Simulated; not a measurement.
Input:

Input:
```yaml
crystal:
  lattice:
    - [6.9994249445, 0.0, 0.0]
    - [0.0, 6.9994249445, 0.0]
    - [0.0, 0.0, 3.6613375477]
  atoms:
    - { symbol: Hf, position: [0.6733002111, 0.8266997889, 0.5] }
    - { symbol: Hf, position: [0.3266997889, 0.1733002111, 0.5] }
    - { symbol: Hf, position: [0.1733002111, 0.6733002111, 0.5] }
    - { symbol: Hf, position: [0.8266997889, 0.3266997889, 0.5] }
    - { symbol: Hf, position: [0.5, 0.5, 0.0] }
    - { symbol: Hf, position: [0.0, 0.0, 0.0] }
    - { symbol: Si, position: [0.6235679269, 0.1235679269, 0.0] }
    - { symbol: Si, position: [0.3764320731, 0.8764320731, 0.0] }
    - { symbol: Si, position: [0.8764320731, 0.6235679269, 0.0] }
    - { symbol: Si, position: [0.1235679269, 0.3764320731, 0.0] }
kpoints:
  mp_grid: { grid: [6, 6, 11] }
hamiltonian:
  xc: r2scan
  pseudopotentials: { paw: { folder: ./paw }, kind: paw }
scf:
  occupations: { method: gaussian, width: 0.05 }
relax:
  f_tol: 0.01
  max_steps: 60
  cell: { stress_tol: 0.015 }
output: { eigenvalues: true }
```

Output (shortened):

```
Pseudopotential: Hf, paw, valence charge 26
Pseudopotential: Si, paw, valence charge 4
Functional definition: r2SCAN
Crystal: 10 atoms, lattice volume = 179.376 Å³
Basis set: ecut = 500 eV, 4561 PW (Γ), exchange–correlation on 216×216×108 points (64 copies of the dense FFT grid, shifted against one another)
Bands: 104, of which v1, the nominal top of the filled ones, is band 86 counted from 1 (85 counted from 0)
Symmetry: 16 space group operations
Space group: P4/mbm (ITA 127), of the structure as read, at distance tolerance 5.6e-5 Å
k-points: 60 of 396
SCF 1 converged in 10 iterations: F = -96967.433404 eV  dr2 = 4.39e-8
relax step   1: F+E_penalty+E_count = -96967.43340391 eV  Δ(F+E_penalty+E_count) = +0.000e0 eV  max|allowed force component| = 1.009e-2 eV/Å  Δτ_max = 0.0000 Å  P = +0.039 GPa  Ω = 179.376 Å³  (10 SCF iters, dr2 threshold 1.00e-7 eV, accepted)
Crystal: 10 atoms, lattice volume = 179.546 Å³
Basis set: ecut = 500 eV, 4553 PW (Γ), exchange–correlation on 216×216×108 points (64 copies of the dense FFT grid, shifted against one another)
the search or the solves at the SCF's close seem to have found levels that the self-consistency loop had missed (the run counts 1) …
SCF 2 converged in 7 iterations: F = -96967.433191 eV  dr2 = 2.86e-8
relax step   2: F+E_penalty+E_count = -96967.43319111 eV  Δ(F+E_penalty+E_count) = +2.128e-4 eV  max|allowed force component| = 1.910e-2 eV/Å  Δτ_max = 0.0047 Å  P = -0.003 GPa  Ω = 179.546 Å³  energy of the carried Pulay correction = -2.158e-5 eV  (7 SCF …
Crystal: 10 atoms, lattice volume = 179.471 Å³
SCF 3 converged in 11 iterations: F = -96967.433771 eV  dr2 = 3.81e-12
relax step   3: F+E_penalty+E_count = -96967.43377052 eV  Δ(F+E_penalty+E_count) = -3.666e-4 eV  max|allowed force component| = 1.595e-3 eV/Å  Δτ_max = 0.0019 Å  P = +0.005 GPa  Ω = 179.471 Å³  energy of the carried Pulay correction = -1.205e-5 eV  (11 SCF iters, accepted)
Crystal: 10 atoms, lattice volume = 179.486 Å³
SCF 4 converged in 5 iterations: F = -96967.433773 eV  dr2 = 2.00e-9
relax step   4: F+E_penalty+E_count = -96967.43377332 eV  Δ(F+E_penalty+E_count) = -2.804e-6 eV  max|allowed force component| = 3.161e-4 eV/Å  Δτ_max = 0.0002 Å  P = -0.003 GPa  Ω = 179.486 Å³  energy of the carried Pulay correction = -1.390e-5 eV  (5 SCF …
Crystal: 10 atoms, lattice volume = 179.486 Å³
SCF 5 converged in 6 iterations: F = -96967.433790 eV  dr2 = 4.85e-13
relax step   5: F+E_penalty+E_count = -96967.43379016 eV  Δ(F+E_penalty+E_count) = -1.683e-5 eV  max|allowed force component| = 3.186e-4 eV/Å  Δτ_max = 0.0000 Å  P = -0.003 GPa  Ω = 179.486 Å³  stress off target by 2.80e-3 GPa  SCF on the basis re-selected at …
SCF converged after 6 iterations
Stability not checked: this state was not tested for a lower state beside it, because too few of the mixer's solves of this state at the end of the SCF gave a …
Free energy (F): -96967.433790 eV
Harris-Foulkes:  -96967.433790 eV  (|F-HF|=2.91e-11)
Internal energy: -96967.425803 eV  (E = F + TS)
E sigma→0 (E₀):  -96967.429797 eV
Entropy (-TS):   -0.007987 eV (-0.799 meV/atom)
Fermi energy:    16.539135 eV
--- Per-component energies (eV) ---
  E_band       = -165.720933
  E_kinetic    = 2621.365758
  E_local      = -41227.875914  (includes V_loc(G=0)·N_el)
  E_nonlocal   = 422.310699
  E_hartree    = 20101.775704
  E_xc         = -1726.969729
  E_vxc        = -1894.390739  (∫ρ·V_xc dr)
  E_paw        = -48395.278844  (= ΣΔE_a)
  E_vpaw       = -382.983994  (= ΣTr[D̂ρ^β])
  E_aug_tail   = 0.000544  (compensation charges beyond the density's cutoff)
  E_vtau       = 92.301280  (kinetic-family band-sum trace: ∫τ·v_τ [+ j·A + Jᵃ·Aᵃ] dr)
  E_ewald      = -28764.377614
  E_core_change = 1.623593  (= ΣΔE_core)
  E_smearing   = -0.007987  (= −TS)
  E_closure    =  0.000000  (closes the sum)
  Σ components = -96967.433790   (vs F -96967.433790, Δ=0.00e0)
--- Forces (eV/Å), atoms counted from 1 ---
  atom   1  Hf     0.00031859    -0.00031859     0.00000000
  atom   2  Hf    -0.00031859     0.00031859     0.00000000
  atom   3  Hf     0.00031859     0.00031859     0.00000000
  atom   4  Hf    -0.00031859    -0.00031859     0.00000000
  atom   5  Hf     0.00000000     0.00000000     0.00000000
  atom   6  Hf     0.00000000     0.00000000     0.00000000
  atom   7  Si     0.00024560     0.00024560     0.00000000
  atom   8  Si    -0.00024560    -0.00024560     0.00000000
  atom   9  Si    -0.00024560     0.00024560     0.00000000
  atom  10  Si     0.00024560    -0.00024560     0.00000000
  max |Σ_I F_I| component: 1.13e-17 eV/Å
--- Stress (GPa, compression-positive) ---
       -0.002803       0.000000       0.000000
        0.000000      -0.002803       0.000000
        0.000000       0.000000      -0.002243
  P = ⅓ Tr σ = -0.0026 GPa (-0.026 kbar)
--- Band table (eV; the first three rows and the last of 60) ---
  k-point 0: bands = ["-46.7855", "-46.7749", "-46.7739", "-46.7739", "-46.5665", "-46.5621", "-14.9761", "-14.9761", "-14.9555", "-14.8659", "-14.8369", "-14.7794", "-14.7794", "-14.7777", "-14.7769", "-14.7769", "-14.7589", "-14.6549", "-14.5890", …
  k-point 1: bands = ["-46.7849", "-46.7746", "-46.7737", "-46.7737", "-46.5663", "-46.5622", "-14.9658", "-14.9658", "-14.9535", "-14.8747", "-14.8343", "-14.8203", "-14.8203", "-14.7877", "-14.7808", "-14.7594", "-14.7594", "-14.6539", "-14.5719", …
  k-point 2: bands = ["-46.7833", "-46.7740", "-46.7730", "-46.7730", "-46.5657", "-46.5626", "-14.9483", "-14.9390", "-14.9390", "-14.8934", "-14.8784", "-14.8784", "-14.8324", "-14.8317", "-14.8143", "-14.7483", "-14.7483", "-14.6513", "-14.5384", …
  k-point 59: bands = ["-46.7749", "-46.7749", "-46.7709", "-46.7709", "-46.5637", "-46.5637", "-15.0492", "-15.0492", "-14.9032", "-14.9032", "-14.8857", "-14.8857", "-14.8768", "-14.8768", "-14.7284", "-14.7284", "-14.7095", "-14.7095", "-14.5993", …
--- Relaxed structure (4 steps of the walk, 3 accepted, 1 SCFs on fresh bases) ---
  F+E_penalty+E_count = -96967.43379016 eV   max|allowed force component| = 3.186e-4 eV/Å   (the final SCF, on the basis selected at the relaxed cell)
  cell:  # Å, volume = 179.4857 Å³
    - [6.994925315541593, 0.0, 0.0]
    - [0.0, 6.994925315541593, 0.0]
    - [0.0, 0.0, 3.668289875468397]
  atoms:
    - { symbol: Hf, position: [0.6731016144787345, 0.8268983855212653, 0.5] }
    - { symbol: Hf, position: [0.3268983855212655, 0.17310161447873448, 0.5] }
    - { symbol: Hf, position: [0.17310161447873448, 0.6731016144787345, 0.5] }
    - { symbol: Hf, position: [0.8268983855212653, 0.3268983855212655, 0.5] }
    - { symbol: Hf, position: [0.5, 0.5, 0.0] }
    - { symbol: Hf, position: [0.0, 0.0, 0.0] }
    - { symbol: Si, position: [0.623699789736371, 0.12369978973637112, 0.0] }
    - { symbol: Si, position: [0.3763002102636288, 0.876300210263629, 0.0] }
    - { symbol: Si, position: [0.876300210263629, 0.623699789736371, 0.0] }
    - { symbol: Si, position: [0.12369978973637112, 0.3763002102636288, 0.0] }
```

Cost: around 11 core-minutes (rough) on shared cores.

The first step of the workflow began from a Materials Project structure, measured or hypothetical; the Crystallography Open Database copy checked does not list it. Whether it is the stable phase at ambient conditions was not checked. Symmetry was held in the r²SCAN relaxation; whether a distortion lowers the energy is not shown. The run is not spin-polarised. Spin–orbit coupling is left out wherever it is not named.

Potentials: the earlier of the program's two PAW sets. The files were generated under PBE; for other functionals the program regenerates the frozen cores, and for LDA and PBEsol the local potential too.

The program is a plane-wave DFT code.
